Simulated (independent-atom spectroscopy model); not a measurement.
Model calculation of the angle-resolved photoelectron peak ratio of a uniform film on a substrate, with effective attenuation lengths from TPP-2M inelastic mean free paths (nominal band gaps) corrected for elastic scattering by the single-scattering albedo, Dirac-Hartree-Slater cross sections, magic-angle geometry in the dipole approximation. Angles are from the surface normal. Film LiF (2.62 g/cm³) on Si (2.33 g/cm³), photon energy 1253.6 eV, peaks F 1s (film) and Si 2s (substrate).

Attenuation lengths: 2.21 nm for the film peak in the film, 3.87 nm for the substrate peak in the film and 2.33 nm in the substrate.

**Question.** The model is R = R∞·[1 − exp(−d/(L_f cos θ))]/exp(−d/(L_s cos θ)), with L_f and L_s the lengths of the film and substrate peaks in the film, and R∞ = 5.726 the ratio of the two bulk signals. How thick is the film?

```
emission angle (°)  film/substrate ratio
                 0                  40.6
                10                  42.0
                20                  46.5
                30                  56.0
                40                  76.2
                45                  94.9
                50                   126
                55                   184
```

**Answer.** d = 7.7 nm. At normal emission 1 − exp(−d/L_f) = 0.969 and exp(−d/L_s) = 0.137, which gives R ≈ 40.6.
